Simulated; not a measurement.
LaB$_{6}$ in space group Pm-3m (No. 221; La on 1a, B on 6f) at seven volumes, the unnamed program at the PBE level (PAW), atoms relaxed in a fixed cubic cell at each. One row is withheld.

```tsv
V (Å³/atom)	P (GPa)
9.324	19.52
9.632	12.07
9.939	5.61
10.246	0.02
10.554	?
10.861	-9.07
11.169	-12.73
```

**Question.** Fit the shown pressures and predict the withheld one.

**Answer.** P = (3/2)B₀(x^(7/2) − x^(5/2))[1 + (3/4)(B′ − 4)(x − 1)] with x = (V₀/V)^(2/3). Least squares on the six rows gives V₀ = 10.247 Å³/atom, B₀ = 174 GPa, B′ = 3.72. At V = 10.554, x = 0.9805 and P = -4.86 GPa. The run itself gave -4.85 GPa.

Symmetry was held in the PBE relaxation. Scalar-relativistic: spin–orbit coupling is off unless named, which matters more the heavier the elements.

Potentials: the later of the program's two PAW sets.
